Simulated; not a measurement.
Input file for the program:

Input:
```yaml
crystal:
  lattice:
    - [3.7679978537, 0.0, 0.0]
    - [-1.8839989268, 3.2631818627, 0.0]
    - [0.0, 0.0, 6.8882859747]
  atoms:
    - { symbol: Ti, position: [0.0, 0.0, 0.0] }
    - { symbol: Te, position: [0.6666666667, 0.3333333333, 0.7486278487] }
    - { symbol: Te, position: [0.3333333333, 0.6666666667, 0.2513721513] }
kpoints:
  mp_grid: { grid: [13, 13, 6] }
basis: { xc_grid: 2 }
hamiltonian:
  xc: pbe
  pseudopotentials: { paw: { folder: ./paw }, kind: paw }
scf:
  occupations: { method: gaussian, width: 0.05 }
relax:
  f_tol: 0.01
  max_steps: 60
  cell: { stress_tol: 0.008 }
output: { eigenvalues: true }
```

Output (shortened):

```
Pseudopotential: Ti, paw, valence charge 12
Pseudopotential: Te, paw, valence charge 16
Functional definition: PBE
Crystal: 3 atoms, lattice volume = 84.696 Å³
Basis set: ecut = 420 eV, 1643 PW (Γ), exchange–correlation on 54×54×96 points (8 copies of the dense FFT grid, shifted against one another)
Bands: 27, of which v1, the nominal top of the filled ones, is band 22 counted from 1 (21 counted from 0)
Symmetry: 12 space group operations
Space group: P-3m1 (ITA 164), of the structure as read, at distance tolerance 4.4e-5 Å
k-points: 112 of 1014
SCF iter   1: F=—  HF=-16464.911720 eV  |F-HF|=—  |Δ(HF+E_count)|=         —  Δρ=1.32e-1  dr2=4.37e1  ethr=3.10e-3  ⟨swp⟩=6.2  Hψ=13236  notcnv=0
preconditioner: auto → LDOS
SCF iter   2: F=—  HF=-16462.320839 eV  |F-HF|=—  |Δ(HF+E_count)|=    2.59e0  Δρ=5.63e-2  dr2=4.33e0  ethr=3.10e-3  ⟨swp⟩=4.1  Hψ=7170  notcnv=0  defer=70
SCF iter   3: F=—  HF=-16462.011892 eV  |F-HF|=—  |Δ(HF+E_count)|=   3.09e-1  Δρ=2.14e-2  dr2=1.19e0  ethr=3.10e-3  ⟨swp⟩=3.2  Hψ=5699  notcnv=0  defer=80
SCF iter   4: F=—  HF=-16461.896145 eV  |F-HF|=—  |Δ(HF+E_count)|=   1.16e-1  Δρ=9.71e-3  dr2=1.26e-1  ethr=2.69e-3  ⟨swp⟩=2.2  Hψ=4178  notcnv=0  defer=86
SCF iter   5: F=—  HF=-16461.882721 eV  |F-HF|=—  |Δ(HF+E_count)|=   1.34e-2  Δρ=3.39e-3  dr2=1.91e-2  ethr=2.87e-4  ⟨swp⟩=2.1  Hψ=3865  notcnv=0  defer=90
SCF iter   6: F=—  HF=-16461.881459 eV  |F-HF|=—  |Δ(HF+E_count)|=   1.26e-3  Δρ=4.64e-4  dr2=2.60e-4  ethr=4.33e-5  ⟨swp⟩=2.0  Hψ=3717  notcnv=0  defer=90
SCF iter   7: F=—  HF=-16461.881462 eV  |F-HF|=—  |Δ(HF+E_count)|=   3.19e-6  Δρ=8.32e-5  dr2=7.43e-6  ethr=5.91e-7  ⟨swp⟩=2.1  Hψ=3904  notcnv=0  defer=90
SCF iter   8: F=—  HF=-16461.881457 eV  |F-HF|=—  |Δ(HF+E_count)|=   4.76e-6  Δρ=3.19e-5  dr2=1.42e-6  ethr=1.69e-8  ⟨swp⟩=2.4  Hψ=5271  notcnv=0  defer=89
SCF iter   9: F=-16461.881457 eV  HF=-16461.881457 eV  |F-HF|=5.10e-9  |Δ(HF+E_count)|=   9.38e-8  Δρ=3.50e-6  dr2=1.23e-8  ethr=2.27e-10  ⟨swp⟩=9.6  Hψ=14914  notcnv=0
SCF 1 converged in 9 iterations: F = -16461.881457 eV  dr2 = 1.23e-8
relax step   1: F+E_penalty+E_count = -16461.88145704 eV  Δ(F+E_penalty+E_count) = +0.000e0 eV  max|allowed force component| = 9.714e-3 eV/Å  Δτ_max = 0.0000 Å  P = +0.013 GPa  Ω = 84.696 Å³  (9 SCF iters, dr2 threshold 1.00e-7 eV, accepted)
Crystal: 3 atoms, lattice volume = 84.995 Å³
iter 1 solved again at ethr=2.05e-6 eV; its pass at ethr=3.10e-3 eV (dr2=9.02e-4 eV) is discarded
SCF iter   1: F=—  HF=-16461.881456 eV  |F-HF|=—  |Δ(HF+E_count)|=         —  Δρ=5.69e-4  dr2=9.51e-4  ethr=2.05e-6  ⟨swp⟩=2.2  Hψ=15618  notcnv=0
preconditioner: auto → LDOS
SCF iter   2: F=—  HF=-16461.881622 eV  |F-HF|=—  |Δ(HF+E_count)|=   1.67e-4  Δρ=9.21e-4  dr2=2.60e-3  ethr=2.05e-6  ⟨swp⟩=3.0  Hψ=5633  notcnv=0  recentre
SCF iter   3: F=—  HF=-16461.881364 eV  |F-HF|=—  |Δ(HF+E_count)|=   2.58e-4  Δρ=1.47e-4  dr2=4.85e-5  ethr=2.05e-6  ⟨swp⟩=2.0  Hψ=3689  notcnv=0
SCF iter   4: F=—  HF=-16461.881356 eV  |F-HF|=—  |Δ(HF+E_count)|=   8.06e-6  Δρ=2.34e-5  dr2=4.97e-7  ethr=1.10e-7  ⟨swp⟩=1.7  Hψ=3256  notcnv=0
SCF iter   5: F=—  HF=-16461.881357 eV  |F-HF|=—  |Δ(HF+E_count)|=   6.97e-7  Δρ=5.62e-6  dr2=1.50e-8  ethr=1.13e-9  ⟨swp⟩=2.8  Hψ=5633  notcnv=0
SCF iter   6: F=-16461.881357 eV  HF=-16461.881357 eV  |F-HF|=7.20e-10  |Δ(HF+E_count)|=   6.03e-9  Δρ=1.45e-6  dr2=7.79e-10  ethr=9.65e-12  ⟨swp⟩=6.0  Hψ=11812  notcnv=0
SCF 2 converged in 6 iterations: F = -16461.881357 eV  dr2 = 7.79e-10
relax step   2: F+E_penalty+E_count = -16461.88135672 eV  Δ(F+E_penalty+E_count) = +1.003e-4 eV  max|allowed force component| = 2.274e-2 eV/Å  Δτ_max = 0.0069 Å  P = +0.040 GPa  Ω = 84.995 Å³  energy of the carried Pulay correction = -5.457e-5 eV  (6 SCF …
Crystal: 3 atoms, lattice volume = 84.837 Å³
iter 1 solved again at ethr=5.16e-7 eV; its pass at ethr=3.10e-3 eV (dr2=2.27e-4 eV) is discarded
SCF iter   1: F=—  HF=-16461.881500 eV  |F-HF|=—  |Δ(HF+E_count)|=         —  Δρ=2.93e-4  dr2=2.44e-4  ethr=5.16e-7  ⟨swp⟩=3.0  Hψ=15892  notcnv=0
preconditioner: auto → LDOS
SCF iter   2: F=—  HF=-16461.881545 eV  |F-HF|=—  |Δ(HF+E_count)|=   4.48e-5  Δρ=4.50e-4  dr2=6.47e-4  ethr=5.16e-7  ⟨swp⟩=3.5  Hψ=6393  notcnv=0  recentre
SCF iter   3: F=—  HF=-16461.881478 eV  |F-HF|=—  |Δ(HF+E_count)|=   6.71e-5  Δρ=8.23e-5  dr2=1.48e-5  ethr=5.16e-7  ⟨swp⟩=2.0  Hψ=3727  notcnv=0
SCF iter   4: F=—  HF=-16461.881471 eV  |F-HF|=—  |Δ(HF+E_count)|=   7.61e-6  Δρ=1.23e-5  dr2=1.32e-7  ethr=3.36e-8  ⟨swp⟩=2.0  Hψ=3481  notcnv=0
SCF iter   5: F=—  HF=-16461.881471 eV  |F-HF|=—  |Δ(HF+E_count)|=   9.25e-7  Δρ=3.33e-6  dr2=6.05e-9  ethr=2.99e-10  ⟨swp⟩=2.6  Hψ=5170  notcnv=0
SCF iter   6: F=—  HF=-16461.881471 eV  |F-HF|=—  |Δ(HF+E_count)|=   1.46e-9  Δρ=8.96e-7  dr2=2.56e-10  ethr=1.38e-11  ⟨swp⟩=2.4  Hψ=4353  notcnv=0
SCF iter   7: F=—  HF=-16461.881471 eV  |F-HF|=—  |Δ(HF+E_count)|=  3.57e-10  Δρ=1.61e-7  dr2=1.58e-11  ethr=5.83e-13 (applied; sched 1.00e-12)  ⟨swp⟩=2.0  Hψ=3930  notcnv=0
SCF iter   8: F=-16461.881471 eV  HF=-16461.881471 eV  |F-HF|=3.64e-12  |Δ(HF+E_count)|=  7.28e-12  Δρ=2.63e-8  dr2=7.12e-13  ethr=1.00e-12  ⟨swp⟩=3.9  Hψ=14588  notcnv=0
SCF 3 converged in 8 iterations: F = -16461.881471 eV  dr2 = 7.12e-13
relax step   3: F+E_penalty+E_count = -16461.88147145 eV  Δ(F+E_penalty+E_count) = -1.441e-5 eV  max|allowed force component| = 9.737e-4 eV/Å  Δτ_max = 0.0027 Å  P = +0.006 GPa  Ω = 84.837 Å³  energy of the carried Pulay correction = -2.580e-5 eV  (8 SCF iters, accepted)
Crystal: 3 atoms, lattice volume = 84.837 Å³
iter 1 solved again at ethr=5.75e-7 eV; its pass at ethr=3.10e-3 eV (dr2=2.53e-4 eV) is discarded
SCF iter   1: F=—  HF=-16461.881499 eV  |F-HF|=—  |Δ(HF+E_count)|=         —  Δρ=1.46e-5  dr2=6.12e-9  ethr=5.75e-7  ⟨swp⟩=3.0  Hψ=20822  notcnv=0
preconditioner: auto → LDOS
SCF iter   2: F=—  HF=-16461.881499 eV  |F-HF|=—  |Δ(HF+E_count)|=   2.23e-7  Δρ=2.61e-6  dr2=4.98e-9  ethr=1.39e-11  ⟨swp⟩=3.8  Hψ=7936  notcnv=0
SCF iter   3: F=—  HF=-16461.881499 eV  |F-HF|=—  |Δ(HF+E_count)|=   2.65e-8  Δρ=1.32e-6  dr2=4.02e-10  ethr=1.13e-11  ⟨swp⟩=2.0  Hψ=5373  notcnv=0
SCF iter   4: F=—  HF=-16461.881499 eV  |F-HF|=—  |Δ(HF+E_count)|=   2.27e-8  Δρ=3.65e-7  dr2=3.91e-10  ethr=9.13e-13 (applied; sched 1.00e-12)  ⟨swp⟩=2.0  Hψ=5370  notcnv=0
SCF iter   5: F=—  HF=-16461.881499 eV  |F-HF|=—  |Δ(HF+E_count)|=  2.55e-10  Δρ=7.98e-8  dr2=7.34e-12  ethr=8.90e-13 (applied; sched 1.00e-12)  ⟨swp⟩=2.0  Hψ=3681  notcnv=0
SCF iter   6: F=—  HF=-16461.881499 eV  |F-HF|=—  |Δ(HF+E_count)|=  2.91e-11  Δρ=3.43e-8  dr2=1.26e-12  ethr=1.67e-14 (applied; sched 1.00e-12)  ⟨swp⟩=2.0  Hψ=5360  notcnv=0
SCF iter   7: F=-16461.881499 eV  HF=-16461.881499 eV  |F-HF|=3.64e-12  |Δ(HF+E_count)|=  3.64e-12  Δρ=6.48e-9  dr2=2.43e-14  ethr=1.00e-12  ⟨swp⟩=5.6  Hψ=11862  notcnv=0
SCF 4 converged in 7 iterations: F = -16461.881499 eV  dr2 = 2.43e-14
relax step   4: F+E_penalty+E_count = -16461.88149915 eV  Δ(F+E_penalty+E_count) = -2.770e-5 eV  max|allowed force component| = 9.675e-4 eV/Å  Δτ_max = 0.0000 Å  P = +0.006 GPa  Ω = 84.837 Å³  stress off target by 6.95e-3 GPa  SCF on the basis re-selected at …
basis re-selected at this cell: Δ(F+E_penalty+E_count) = -2.770e-5 eV, ΔP =  0.000 GPa vs the last step
the relaxation is at rest under the 12 symmetry operations that the run kept from its start: a minimum is not shown …
SCF converged after 7 iterations
Free energy (F): -16461.881499 eV
Harris-Foulkes:  -16461.881499 eV  (|F-HF|=3.64e-12)
Internal energy: -16461.880034 eV  (E = F + TS)
E sigma→0 (E₀):  -16461.880767 eV
Entropy (-TS):   -0.001465 eV (-0.488 meV/atom)
Fermi energy:    9.412569 eV
--- Per-component energies (eV) ---
  E_band       = -704.230841
  E_kinetic    = 623.399279
  E_local      = -4544.534433  (includes V_loc(G=0)·N_el)
  E_nonlocal   = 193.200366
  E_hartree    = 2169.730710
  E_xc         = -360.428690
  E_vxc        = -348.500605  (∫ρ·V_xc dr)
  E_paw        = -10385.580161  (= ΣΔE_a)
  E_vpaw       = -967.256964  (= ΣTr[D̂ρ^β])
  E_aug_tail   = 0.000106  (compensation charges beyond the density's cutoff)
  E_ewald      = -4157.667210
  E_smearing   = -0.001465  (= −TS)
  E_closure    = 0.000000  (closes the sum)
  Σ components = -16461.881499   (vs F -16461.881499, Δ=0.00e0)
  [band-id]    e_kinetic+e_local+e_nonlocal+2·e_hartree+e_vxc+e_vpaw+e_augmentation_tail = -704.230832   (vs E_band -704.230841, Δ=8.89e-6)
--- Forces (eV/Å), atoms counted from 1 ---
  atom   1  Ti     0.00000000     0.00000000     0.00000000
  atom   2  Te     0.00000000     0.00000000    -0.00096745
  atom   3  Te     0.00000000     0.00000000     0.00096745
  max |Σ_I F_I| component: 4.63e-18 eV/Å
--- Stress (GPa, compression-positive) ---
        0.006952       0.000000       0.000000
        0.000000       0.006952       0.000000
        0.000000       0.000000       0.004037
  P = ⅓ Tr σ = 0.0060 GPa (0.060 kbar)
--- Band table (eV; the first three rows and the last of 112) ---
  k-point 0: bands = ["-48.0912", "-27.0492", "-27.0492", "-27.0450", "-27.0450", "-27.0144", "-27.0144", "-27.0143", "-27.0143", "-27.0002", "-26.9984", "-24.3398", "-24.3398", "-24.3098", "-2.7914", "-1.6087", "4.4865", "7.8380", "7.8380", "9.4083", …
  k-point 1: bands = ["-48.0912", "-27.0493", "-27.0493", "-27.0449", "-27.0449", "-27.0146", "-27.0146", "-27.0140", "-27.0140", "-27.0000", "-26.9986", "-24.3398", "-24.3398", "-24.3098", "-2.7413", "-1.6964", "4.7099", "7.8464", "7.8464", "8.6882", …
  k-point 2: bands = ["-48.0912", "-27.0494", "-27.0494", "-27.0448", "-27.0448", "-27.0147", "-27.0147", "-27.0138", "-27.0138", "-26.9997", "-26.9989", "-24.3398", "-24.3398", "-24.3098", "-2.6103", "-1.8991", "5.3009", "7.6501", "7.8636", "7.8636", …
  k-point 111: bands = ["-48.0882", "-27.0471", "-27.0410", "-27.0409", "-27.0395", "-27.0189", "-27.0180", "-27.0168", "-27.0145", "-26.9940", "-26.9939", "-24.3746", "-24.3671", "-24.2889", "-0.8849", "-0.8724", "5.3808", "5.5280", "5.9546", "6.4966", …
--- Relaxed structure (3 steps of the walk, 2 accepted, 1 SCFs on fresh bases) ---
  F+E_penalty+E_count = -16461.88149915 eV   max|allowed force component| = 9.675e-4 eV/Å   (the final SCF, on the basis selected at the relaxed cell)
  cell:  # Å, volume = 84.8371 Å³
    - [3.7707993312960517, -2.888891896839284e-11, -1.112522012397503e-19]
    - [-1.885399665623007, 3.265608013490199, 1.112522012387667e-19]
    - [-2.0338041771958157e-19, 1.174217389183e-19, 6.889510432727784]
  atoms:
    - { symbol: Ti, position: [0.0, 0.0, 0.0] }
    - { symbol: Te, position: [0.6666666666666666, 0.33333333333333326, 0.7490143886879919] }
    - { symbol: Te, position: [0.3333333333333333, 0.6666666666666665, 0.2509856113120083] }
```

Cost: roughly 70 core-seconds on shared cores.

The cell was relaxed with PBE under the symmetry of its start. The run is not spin-polarised. A crystal of weakly bound layers computed without a dispersion correction: the cell and the soft elastic constants depend strongly on that. Scalar-relativistic: spin–orbit coupling is off unless named, which matters more the heavier the elements.

Potentials: the earlier of the program's two PAW sets.

The program is a plane-wave DFT code.
